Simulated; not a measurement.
A starting guess for ScAlN₂:

```yaml
crystal:
  lattice:
    - [3.28000, 0.00000, 0.00000]
    - [-1.64000, 2.84056, 0.00000]
    - [0.00000, 0.00000, 5.10000]
  atoms:
    - { symbol: Sc, position: [0.33333, 0.66667, 0.00000] }
    - { symbol: N, position: [0.33333, 0.66667, 0.38500] }
    - { symbol: Al, position: [0.66667, 0.33333, 0.50000] }
    - { symbol: N, position: [0.66667, 0.33333, 0.88500] }
```

Question: What pressure and largest force component does PBE (plane waves, PAW) find here?

Answer: 12.0 GPa and 2.96 eV/Å.

Question: Cell and atoms are relaxed under the start's symmetry. What changes?

Answer: The volume grows by 5.7 % and the energy changes by -91 meV/atom; space group P3m1. Structure at the end of this first relaxation, on an 8×8×5 k-mesh:
```yaml
crystal:
  lattice:
    - [3.33971, 0.00000, 0.00000]
    - [-1.66986, 2.89228, 0.00000]
    - [0.00000, 0.00000, 5.19751]
  atoms:
    - { symbol: Sc, position: [0.33333, 0.66667, 0.99108] }
    - { symbol: N, position: [0.33333, 0.66667, 0.40740] }
    - { symbol: Al, position: [0.66667, 0.33333, 0.50373] }
    - { symbol: N, position: [0.66667, 0.33333, 0.86778] }
```

The start of the workflow was typed in or built on a structure type; neither database checked (COD, Materials Project) lists it. Whether it is the stable phase at ambient conditions was not checked. Symmetry was held in the PBE relaxation; its stability against distortions is not shown here. The run is not spin-polarised.

Potentials: the earlier of the program's two PAW sets.
